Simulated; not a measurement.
Input:

Input:
```yaml
crystal:
  lattice:
    - [4.6592617588, 0.0, 0.0]
    - [0.0, 3.5674798751, 0.0]
    - [0.0, 0.0, 4.9738268034]
  atoms:
    - { symbol: Ta, position: [0.25, 0.0, 0.8136134098] }
    - { symbol: Ta, position: [0.75, 0.0, 0.1863865902] }
    - { symbol: Zr, position: [0.25, 0.5, 0.2792342256] }
    - { symbol: Zr, position: [0.75, 0.5, 0.7207657744] }
kpoints:
  mp_grid: { grid: [9, 12, 8] }
hamiltonian:
  xc: r2scan
  pseudopotentials: { kind: paw }
scf:
  occupations: { method: gaussian, width: 0.1 }
relax:
  f_tol: 0.002
  max_steps: 60
  cell: { stress_tol: 0.008 }
output: { eigenvalues: true }
```

Output (shortened):

```
Pseudopotential: Ta, paw, valence charge 13
Pseudopotential: Zr, paw, valence charge 12
Functional definition: r2SCAN
Crystal: 4 atoms, lattice volume = 82.674 Å³
Basis set: ecut = 500 eV, 2103 PW (Γ), exchange–correlation on 144×108×160 points (64 copies of the dense FFT grid, shifted against one another)
Bands: 30, of which v1, the nominal top of the filled ones, is band 25 counted from 1 (24 counted from 0)
Symmetry: 8 space group operations
Space group: Pmma (ITA 51), of the structure as read, at distance tolerance 4.4e-5 Å
k-points: 175 of 864
SCF iter   1: F=—  HF=-28277.938569 eV  |F-HF|=—  |Δ(HF+E_count)|=         —  Δρ=1.19e-2  dr2=2.48e-1  dr2_τ=4.31e-2  ethr=1.77e-3  ⟨swp⟩=4.1  Hψ=21368  notcnv=0
preconditioner: auto → Kerker (q_TF=auto, 2.509 Å⁻¹)
SCF iter   2: F=—  HF=-28278.001165 eV  |F-HF|=—  |Δ(HF+E_count)|=   6.26e-2  Δρ=5.79e-3  dr2=3.44e-2  dr2_τ=4.69e-3  ethr=4.97e-4  ⟨swp⟩=2.1  Hψ=9129  notcnv=0  defer=63
SCF iter   3: F=—  HF=-28278.003768 eV  |F-HF|=—  |Δ(HF+E_count)|=   2.60e-3  Δρ=2.33e-3  dr2=5.06e-3  dr2_τ=4.52e-4  ethr=6.88e-5  ⟨swp⟩=2.3  Hψ=8072  notcnv=0  defer=63
SCF iter   4: F=—  HF=-28278.004330 eV  |F-HF|=—  |Δ(HF+E_count)|=   5.61e-4  Δρ=4.38e-4  dr2=2.55e-4  dr2_τ=2.03e-5  ethr=1.01e-5  ⟨swp⟩=2.0  Hψ=6954  notcnv=0  defer=63
SCF iter   5: F=—  HF=-28278.004323 eV  |F-HF|=—  |Δ(HF+E_count)|=   6.58e-6  Δρ=8.87e-5  dr2=1.08e-5  dr2_τ=4.80e-7  ethr=5.10e-7  ⟨swp⟩=2.0  Hψ=7751  notcnv=0  defer=63
SCF iter   6: F=—  HF=-28278.004324 eV  |F-HF|=—  |Δ(HF+E_count)|=   1.24e-6  Δρ=2.18e-5  dr2=5.54e-7  dr2_τ=3.45e-8  ethr=2.15e-8  ⟨swp⟩=2.0  Hψ=8168  notcnv=0  defer=63
SCF iter   7: F=-28278.004324 eV  HF=-28278.004324 eV  |F-HF|=1.66e-9  |Δ(HF+E_count)|=   9.29e-8  Δρ=3.81e-6  dr2=1.58e-8  dr2_τ=8.81e-10  ethr=2.00e-10  ⟨swp⟩=7.8  Hψ=23317  notcnv=0
SCF 1 converged in 7 iterations: F = -28278.004324 eV  dr2 = 1.58e-8
relax step   1: F+E_penalty+E_count = -28278.00432445 eV  Δ(F+E_penalty+E_count) = +0.000e0 eV  max|allowed force component| = 1.914e-2 eV/Å  Δτ_max = 0.0000 Å  P = -0.055 GPa  Ω = 82.674 Å³  (7 SCF iters, dr2 threshold 1.00e-7 eV, accepted)
Crystal: 4 atoms, lattice volume = 82.538 Å³
Basis set: ecut = 500 eV, 2095 PW (Γ), exchange–correlation on 144×108×160 points (64 copies of the dense FFT grid, shifted against one another)
iter 1 solved again at ethr=5.93e-7 eV; its pass at ethr=3.10e-3 eV (dr2=2.97e-4 eV) is discarded
SCF iter   1: F=—  HF=-28277.994451 eV  |F-HF|=—  |Δ(HF+E_count)|=         —  Δρ=6.25e-4  dr2=2.79e-4  dr2_τ=1.76e-2  ethr=5.93e-7  ⟨swp⟩=2.7  Hψ=27026  notcnv=0
preconditioner: auto → Kerker (q_TF=auto, 2.510 Å⁻¹)
SCF iter   2: F=—  HF=-28278.004142 eV  |F-HF|=—  |Δ(HF+E_count)|=   9.69e-3  Δρ=4.52e-4  dr2=1.39e-4  dr2_τ=6.14e-6  ethr=5.57e-7  ⟨swp⟩=2.2  Hψ=9741  notcnv=0
SCF iter   3: F=—  HF=-28278.004178 eV  |F-HF|=—  |Δ(HF+E_count)|=   3.51e-5  Δρ=2.16e-4  dr2=3.44e-5  dr2_τ=2.06e-6  ethr=2.79e-7  ⟨swp⟩=2.1  Hψ=8782  notcnv=0
SCF iter   4: F=—  HF=-28278.004193 eV  |F-HF|=—  |Δ(HF+E_count)|=   1.49e-5  Δρ=2.42e-5  dr2=3.89e-7  dr2_τ=3.27e-8  ethr=6.88e-8  ⟨swp⟩=2.2  Hψ=8887  notcnv=0
SCF iter   5: F=—  HF=-28278.004193 eV  |F-HF|=—  |Δ(HF+E_count)|=   6.50e-7  Δρ=4.45e-6  dr2=1.48e-8  dr2_τ=1.60e-9  ethr=4.58e-11  ⟨swp⟩=4.1  Hψ=25896  notcnv=0
SCF iter   6: F=-28278.004193 eV  HF=-28278.004193 eV  |F-HF|=3.46e-10  |Δ(HF+E_count)|=   6.92e-9  Δρ=1.30e-6  dr2=1.33e-9  dr2_τ=1.01e-10  ethr=2.97e-11  ⟨swp⟩=2.0  Hψ=18769  notcnv=0
SCF 2 converged in 6 iterations: F = -28278.004193 eV  dr2 = 1.33e-9
relax step   2: F+E_penalty+E_count = -28278.00419316 eV  Δ(F+E_penalty+E_count) = +1.313e-4 eV  max|allowed force component| = 3.127e-2 eV/Å  Δτ_max = 0.0090 Å  P = +0.064 GPa  Ω = 82.538 Å³  energy of the carried Pulay correction = +6.971e-5 eV  (6 SCF …
Crystal: 4 atoms, lattice volume = 82.611 Å³
iter 1 solved again at ethr=2.23e-7 eV; its pass at ethr=3.10e-3 eV (dr2=1.11e-4 eV) is discarded
SCF iter   1: F=—  HF=-28278.000645 eV  |F-HF|=—  |Δ(HF+E_count)|=         —  Δρ=3.95e-4  dr2=1.07e-4  dr2_τ=7.04e-3  ethr=2.23e-7  ⟨swp⟩=2.7  Hψ=26830  notcnv=0
preconditioner: auto → Kerker (q_TF=auto, 2.509 Å⁻¹)
SCF iter   2: F=—  HF=-28278.004456 eV  |F-HF|=—  |Δ(HF+E_count)|=   3.81e-3  Δρ=2.87e-4  dr2=5.95e-5  dr2_τ=2.14e-6  ethr=2.15e-7  ⟨swp⟩=2.2  Hψ=9749  notcnv=0
SCF iter   3: F=—  HF=-28278.004468 eV  |F-HF|=—  |Δ(HF+E_count)|=   1.14e-5  Δρ=1.35e-4  dr2=1.43e-5  dr2_τ=8.26e-7  ethr=1.19e-7  ⟨swp⟩=2.2  Hψ=8751  notcnv=0
SCF iter   4: F=—  HF=-28278.004473 eV  |F-HF|=—  |Δ(HF+E_count)|=   4.90e-6  Δρ=4.76e-5  dr2=1.93e-6  dr2_τ=7.77e-8  ethr=2.85e-8  ⟨swp⟩=2.1  Hψ=6741  notcnv=0
SCF iter   5: F=—  HF=-28278.004474 eV  |F-HF|=—  |Δ(HF+E_count)|=   1.56e-6  Δρ=8.80e-6  dr2=6.57e-8  dr2_τ=5.92e-9  ethr=3.86e-9  ⟨swp⟩=2.0  Hψ=8717  notcnv=0
SCF iter   6: F=—  HF=-28278.004474 eV  |F-HF|=—  |Δ(HF+E_count)|=   2.01e-8  Δρ=2.54e-6  dr2=5.43e-9  dr2_τ=4.01e-10  ethr=1.31e-10  ⟨swp⟩=2.8  Hψ=9820  notcnv=0
SCF iter   7: F=—  HF=-28278.004474 eV  |F-HF|=—  |Δ(HF+E_count)|=   1.52e-9  Δρ=1.04e-6  dr2=9.07e-10  dr2_τ=4.00e-11  ethr=1.09e-11  ⟨swp⟩=2.2  Hψ=6905  notcnv=0
SCF iter   8: F=—  HF=-28278.004474 eV  |F-HF|=—  |Δ(HF+E_count)|=  1.93e-10  Δρ=4.47e-7  dr2=1.74e-10  dr2_τ=6.90e-12  ethr=1.81e-12  ⟨swp⟩=2.0  Hψ=8914  notcnv=0
SCF iter  10: F=-28278.004474 eV  HF=-28278.004474 eV  |F-HF|=7.28e-12  |Δ(HF+E_count)|=  7.28e-12  Δρ=9.56e-9  dr2=7.89e-14  dr2_τ=8.18e-15  ethr=1.00e-12  ⟨swp⟩=5.0  Hψ=24991  notcnv=0
SCF 3 converged in 10 iterations: F = -28278.004474 eV  dr2 = 7.89e-14
relax step   3: F+E_penalty+E_count = -28278.00447429 eV  Δ(F+E_penalty+E_count) = -1.498e-4 eV  max|allowed force component| = 2.293e-4 eV/Å  Δτ_max = 0.0034 Å  P = +0.009 GPa  Ω = 82.611 Å³  energy of the carried Pulay correction = +3.222e-5 eV  (10 SCF iters, accepted)
Crystal: 4 atoms, lattice volume = 82.621 Å³
iter 1 solved again at ethr=3.83e-10 eV; its pass at ethr=3.10e-3 eV (dr2=1.92e-7 eV) is discarded
SCF iter   1: F=—  HF=-28278.004468 eV  |F-HF|=—  |Δ(HF+E_count)|=         —  Δρ=1.15e-5  dr2=1.74e-7  dr2_τ=1.86e-6  ethr=3.83e-10  ⟨swp⟩=3.3  Hψ=30091  notcnv=0
preconditioner: auto → Kerker (q_TF=auto, 2.509 Å⁻¹)
SCF iter   2: F=—  HF=-28278.004470 eV  |F-HF|=—  |Δ(HF+E_count)|=   2.14e-6  Δρ=6.81e-6  dr2=5.36e-8  dr2_τ=2.25e-9  ethr=3.49e-10  ⟨swp⟩=2.0  Hψ=9459  notcnv=0
SCF iter   3: F=—  HF=-28278.004470 eV  |F-HF|=—  |Δ(HF+E_count)|=   4.84e-9  Δρ=2.56e-6  dr2=6.61e-9  dr2_τ=8.95e-10  ethr=1.07e-10  ⟨swp⟩=2.0  Hψ=6779  notcnv=0
SCF iter   4: F=-28278.004470 eV  HF=-28278.004470 eV  |F-HF|=2.76e-10  |Δ(HF+E_count)|=  8.51e-10  Δρ=5.89e-7  dr2=5.19e-10  dr2_τ=1.76e-10  ethr=1.31e-12  ⟨swp⟩=3.0  Hψ=21238  notcnv=0
SCF 4 converged in 4 iterations: F = -28278.004470 eV  dr2 = 5.19e-10
relax step   4: F+E_penalty+E_count = -28278.00447000 eV  Δ(F+E_penalty+E_count) = +4.297e-6 eV  max|allowed force component| = 3.450e-4 eV/Å  Δτ_max = 0.0001 Å  P = -0.004 GPa  Ω = 82.621 Å³  energy of the carried Pulay correction = +2.735e-5 eV  (4 SCF …
Crystal: 4 atoms, lattice volume = 82.621 Å³
iter 1 solved again at ethr=2.04e-8 eV; its pass at ethr=3.10e-3 eV (dr2=1.02e-5 eV) is discarded
SCF iter   1: F=—  HF=-28278.004442 eV  |F-HF|=—  |Δ(HF+E_count)|=         —  Δρ=3.78e-6  dr2=1.71e-9  dr2_τ=1.11e-8  ethr=2.04e-8  ⟨swp⟩=3.2  Hψ=37272  notcnv=0
preconditioner: auto → Kerker (q_TF=auto, 2.509 Å⁻¹)
SCF iter   2: F=—  HF=-28278.004443 eV  |F-HF|=—  |Δ(HF+E_count)|=   1.00e-6  Δρ=1.79e-6  dr2=4.14e-10  dr2_τ=4.88e-10  ethr=3.41e-12  ⟨swp⟩=3.0  Hψ=13725  notcnv=0
SCF iter   3: F=—  HF=-28278.004443 eV  |F-HF|=—  |Δ(HF+E_count)|=  5.97e-10  Δρ=4.56e-7  dr2=5.24e-11  dr2_τ=3.97e-11  ethr=1.00e-12  ⟨swp⟩=2.9  Hψ=9792  notcnv=0
SCF iter   4: F=—  HF=-28278.004443 eV  |F-HF|=—  |Δ(HF+E_count)|=  2.18e-11  Δρ=8.68e-8  dr2=2.50e-12  dr2_τ=1.16e-12  ethr=1.00e-12  ⟨swp⟩=1.0  Hψ=5250  notcnv=0
SCF iter   5: F=-28278.004443 eV  HF=-28278.004443 eV  |F-HF|=1.46e-11  |Δ(HF+E_count)|=  2.18e-11  Δρ=3.69e-8  dr2=5.45e-13  dr2_τ=1.05e-13  ethr=1.00e-12  ⟨swp⟩=5.7  Hψ=21546  notcnv=0
SCF 5 converged in 5 iterations: F = -28278.004443 eV  dr2 = 5.45e-13
relax step   5: F+E_penalty+E_count = -28278.00444256 eV  Δ(F+E_penalty+E_count) = +2.743e-5 eV  max|allowed force component| = 3.343e-4 eV/Å  Δτ_max = 0.0000 Å  P = -0.004 GPa  Ω = 82.621 Å³  stress off target by 7.81e-3 GPa  SCF on the basis re-selected at …
basis re-selected at this cell: Δ(F+E_penalty+E_count) = +2.743e-5 eV, ΔP =  0.000 GPa vs the last step
the relaxation is at rest under the 8 symmetry operations that the run kept from its start: a minimum is not shown …
SCF converged after 5 iterations
Stability not checked: this state was not tested for a lower state beside it, because too few of the mixer's solves of this state at the end of the SCF gave a …
Free energy (F): -28278.004443 eV
Harris-Foulkes:  -28278.004443 eV  (|F-HF|=1.46e-11)
Internal energy: -28277.984334 eV  (E = F + TS)
E sigma→0 (E₀):  -28277.994388 eV
Entropy (-TS):   -0.020109 eV (-5.027 meV/atom)
Fermi energy:    16.006228 eV
--- Per-component energies (eV) ---
  E_band       = -467.205448
  E_kinetic    = 1397.894590
  E_local      = -2445.853470  (includes V_loc(G=0)·N_el)
  E_nonlocal   = 189.042318
  E_hartree    = 805.489499
  E_xc         = -719.010074
  E_vxc        = -864.774764  (∫ρ·V_xc dr)
  E_paw        = -22787.304019  (= ΣΔE_a)
  E_vpaw       = -401.837550  (= ΣTr[D̂ρ^β])
  E_aug_tail   = 0.000188  (compensation charges beyond the density's cutoff)
  E_vtau       = 47.344248  (kinetic-family band-sum trace: ∫τ·v_τ [+ j·A + Jᵃ·Aᵃ] dr)
  E_ewald      = -4716.401322
  E_core_change = -1.842044  (= ΣΔE_core)
  E_smearing   = -0.020109  (= −TS)
  E_closure    = 0.000000  (closes the sum)
  Σ components = -28278.004443   (vs F -28278.004443, Δ=0.00e0)
  [band-id]    e_kinetic+e_local+e_nonlocal+2·e_hartree+e_vxc+e_vpaw+e_augmentation_tail+e_vtau = -467.205442   (vs E_band -467.205448, Δ=5.93e-6)
--- Forces (eV/Å), atoms counted from 1 ---
  atom   1  Ta     0.00000000     0.00000000     0.00033431
  atom   2  Ta     0.00000000     0.00000000    -0.00033431
  atom   3  Zr     0.00000000     0.00000000     0.00029200
  atom   4  Zr     0.00000000     0.00000000    -0.00029200
  max |Σ_I F_I| component: 1.08e-19 eV/Å
--- Stress (GPa, compression-positive) ---
       -0.007810       0.000000       0.000000
        0.000000       0.000031       0.000000
        0.000000       0.000000      -0.004500
  P = ⅓ Tr σ = -0.0041 GPa (-0.041 kbar)
--- Band table (eV; the first three rows and the last of 175) ---
  k-point 0: bands = ["-53.4090", "-53.3748", "-33.9871", "-33.9243", "-19.4507", "-19.3688", "-19.3125", "-19.2342", "-19.1487", "-19.1004", "-11.5379", "-11.5063", "-11.2314", "-11.2194", "-11.1951", "-11.1721", "8.8981", "11.8839", "12.4690", "12.5834", …
  k-point 1: bands = ["-53.4089", "-53.3749", "-33.9859", "-33.9257", "-19.4486", "-19.3638", "-19.3115", "-19.2348", "-19.1503", "-19.1025", "-11.5318", "-11.5020", "-11.2382", "-11.2214", "-11.2107", "-11.1723", "9.0478", "11.9423", "12.5490", "12.6342", …
  k-point 2: bands = ["-53.4086", "-53.3752", "-33.9826", "-33.9295", "-19.4435", "-19.3515", "-19.3090", "-19.2364", "-19.1545", "-19.1077", "-11.5159", "-11.4884", "-11.2559", "-11.2515", "-11.2260", "-11.1728", "9.4772", "11.9666", "12.7672", "12.8242", …
  k-point 174: bands = ["-53.3918", "-53.3862", "-33.9451", "-33.9385", "-19.4411", "-19.4247", "-19.3920", "-19.3800", "-19.0859", "-19.0746", "-11.5388", "-11.5343", "-11.3754", "-11.3688", "-11.1844", "-11.1800", "11.8090", "11.9729", "12.4900", "12.6374", …
--- Relaxed structure (4 steps of the walk, 3 accepted, 1 SCFs on fresh bases) ---
  F+E_penalty+E_count = -28278.00444256 eV   max|allowed force component| = 3.343e-4 eV/Å   (the final SCF, on the basis selected at the relaxed cell)
  cell:  # Å, volume = 82.6206 Å³
    - [4.656457074522826, 0.0, 0.0]
    - [0.0, 3.5695433448131992, 0.0]
    - [0.0, 0.0, 4.970730546066326]
  atoms:
    - { symbol: Ta, position: [0.25, 0.0, 0.812926248693098] }
    - { symbol: Ta, position: [0.7499999999999999, 0.0, 0.1870737513069016] }
    - { symbol: Zr, position: [0.25, 0.5, 0.2787185290545783] }
    - { symbol: Zr, position: [0.7499999999999999, 0.5, 0.7212814709454215] }
```

Cost: roughly 5 core-minutes on shared cores.

The start of the workflow was typed in or built on a structure type; neither database checked (COD, Materials Project) lists it. Its standing as an ambient phase is unchecked. The cell was relaxed with r²SCAN under the symmetry of its start; whether a distortion lowers the energy is not shown. The run is not spin-polarised. Its formation energy is positive at this level, so the cell may be metastable or incomplete. Scalar-relativistic: spin–orbit coupling is off unless named, which matters more the heavier the elements.

Potentials: the later of the program's two PAW sets.

The program is a plane-wave DFT code.
